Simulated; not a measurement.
In HSE06 (plane waves, PAW), CoPdO₂ in the trigonal phase (R-3m; Co on 3b, Pd on 3a, O on 6c) relaxes to a = 2.830 Å, c = 17.616 Å. Co has 6 nearest neighbours from 1.89 Å (octahedral); Pd has 2 nearest neighbours from 1.99 Å (linear); O has 4 nearest neighbours from 1.89 Å (tetrahedral).

Electronic character: metallic (no gap). The magnetic state found is non-magnetic (starting moments vanished).

The HSE06 relaxation kept the symmetry of its start. The workflow began spin-polarised and lost its moments. The hybrid run found no gap, on a coarse k-mesh. Spin–orbit coupling is left out wherever it is not named.

Potentials: the earlier of the program's two PAW sets. The files were generated under PBE; for other functionals the program regenerates the frozen cores, and for LDA and PBEsol the local potential too.
